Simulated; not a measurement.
Two-dimensional C, first-principles data

C:
```
CELL_PARAMETERS angstrom
      6.84931     0.00000     0.00000
     -3.42466     5.93168     0.00000
      0.00000     0.00000    26.00000
ATOMIC_POSITIONS crystal
  C  0.20679 0.00000 0.50000
  C  0.20679 0.20679 0.50000
  C  0.00000 0.20679 0.50000
  C  0.79321 0.00000 0.50000
  C  0.79321 0.79321 0.50000
  C  0.00000 0.79321 0.50000
  C  0.41150 0.00000 0.50000
  C  0.41150 0.41150 0.50000
  C  0.00000 0.41150 0.50000
  C  0.58850 0.00000 0.50000
  C  0.58850 0.58850 0.50000
  C  0.00000 0.58850 0.50000
```
The layer is periodic in x and y and isolated along z.

Method: plane-wave PAW r²SCAN+D4. Lattice and atoms are relaxed at this level; other levels are named.

### Structure

```json
{
 "In-plane lattice": "a = 6.849 Å",
 "distance_between_the_outermost_nuclei": "0.00 Å"
}
```

### Electronic structure

```json
{
 "band_gap": "0.57 eV (direct)",
 "valence_band_maximum": "at M",
 "conduction_band_minimum": "at M",
 "Ionisation potential (Kohn–Sham)": "5.35 eV",
 "Electron affinity (Kohn–Sham)": "4.78 eV",
 "Electron effective mass, in the valley at M = (0, 1/2, 0)": "0.084 along x, 0.19 along y (mₑ)",
 "Hole effective mass, in the valley at M = (0, 1/2, 0)": "0.087 along x, 0.20 along y (mₑ)",
 "HSE06 gap on the r²SCAN+D4 cell": "0.98 eV",
 "HSE06 ionisation potential": "5.61 eV"
}
```

Space group P6/mmm (γ-graphyne-type). The layer was typed in or built on a layer type; whether it exists free-standing was not checked. It is flat by the symmetry kept. Symmetry was held in the r²SCAN+D4 relaxation; whether a distortion lowers the energy is not shown.

Potentials: the later of the program's two PAW sets.
